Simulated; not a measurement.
# Rb₃SbCl₆ in 7 trial structures

Rb₃SbCl₆ was placed in 7 structures, taken from a database of computed structures, borrowed from other compounds or built from prototypes, and relaxed with PBEsol and then r2SCAN+rVV10 in a PAW code, symmetry kept. Energies are static, from a final single point; gaps are the least over its mesh and special points. Computed values for non-magnetic cells; some structures come from databases, others from prototypes and may be hypothetical.

```
                         start  ends in  volume (Å³/atom)  energy, r2SCAN+rVV10 (meV/atom)  gap, r2SCAN+rVV10 (eV)  shaken (PBEsol)
         Cs3YF6 type (No. 139)   I4/mmm             40.14                              123                    2.79       not tested
        Na3YCl6 type (No. 148)      R-3             34.37                                0                    3.75       not tested
       Na3GdBr6 type (No. 146)       R3             34.44                                4                    3.84       not tested
database cell Fm-3m (10 atoms)    Fm-3m             36.10                               61                    3.62       not tested
        Na3AlF6 type (No. 148)      R-3             34.37                                0                    3.75       not tested
           K3RuF6 type (No. 2)     R-3m             42.15                               60                    3.63       not tested
         K3RuF6 type (No. 139)    Fm-3m             36.10                               61                    3.62       not tested
```
Energies count from the lowest cell; the last column tells what a randomly displaced small cell does when relaxed without symmetry, which tests only the distortions that fit it.

The two lowest cells, from Na3AlF6 type (No. 148) and Na3GdBr6 type (No. 146), differ by 4 meV an atom, too little for a functional to decide. Other structures, not tried here, could lie lower.

The start from Na3YCl6 type (No. 148) relaxes into the same structure as Na3AlF6 type (No. 148). The start from K3RuF6 type (No. 139) relaxes into the same structure as database cell Fm-3m (10 atoms).

The cells in order of energy (the first three):
- Na3AlF6 type (No. 148): R-3, 34.37 Å³ an atom. Rb is surrounded by 6 Cl at 3.17 Å; Rb is surrounded by 6 Cl at 3.26–3.45 Å; Sb is surrounded by 6 Cl at 2.66 Å; Cl is surrounded by 1 Sb at 2.66 Å and 3 Rb at 3.17–3.45 Å.
- Na3GdBr6 type (No. 146): R3, 34.44 Å³ an atom. Rb has 6 Cl at 3.25–3.46 Å; Rb has 6 Cl at 3.14–3.19 Å; Rb has 6 Cl at 3.25–3.38 Å; Sb has 6 Cl at 2.62–2.71 Å; Cl has 1 Sb at 2.71 Å and 3 Rb at 3.19–3.46 Å; Cl has 1 Sb at 2.62 Å and 3 Rb at 3.14–3.38 Å.
- K3RuF6 type (No. 2): R-3m, 42.15 Å³ an atom. Rb has 6 Cl at 3.29 Å; Sb has 6 Cl at 2.68 Å; Cl has 1 Sb at 2.68 Å and 3 Rb at 3.29 Å.

The lowest symmetric cell:
```
CELL_PARAMETERS angstrom
4.05413 2.34066 6.03585
-4.05413 2.34066 6.03585
0.00000 -4.68131 6.03585
ATOMIC_POSITIONS crystal
Rb 0.00000 0.00000 0.00000
Rb 0.73252 0.73252 0.73252
Rb 0.26748 0.26748 0.26748
Sb 0.50000 0.50000 0.50000
Cl 0.70124 0.17086 0.37426
Cl 0.62574 0.29876 0.82914
Cl 0.82914 0.62574 0.29876
Cl 0.17086 0.37426 0.70124
Cl 0.37426 0.70124 0.17086
Cl 0.29876 0.82914 0.62574
```

No spin-orbit coupling is included; it can move band edges with weight on the heavy atoms by tenths of an eV.

Wall times with 10 atoms in the input: PBEsol relaxation (7 runs), 18 to 67 s each; r2SCAN+rVV10 single point (7 runs), 15 to 45 s each; r2SCAN+rVV10 relaxation (7 runs), 51 s to 5.9 min each. They ran on 4 threads of various Arm Neoverse and Intel Xeon processors. Launch command: `dft run input.yaml --threads 4 --pin off --max-ram 4608MiB --backend cpu --events-out ev --progress --plain --runs-dir out`. The times give a sense of scale, and aren't a controlled comparison. The hosts were shared with other jobs. The program was a development build.
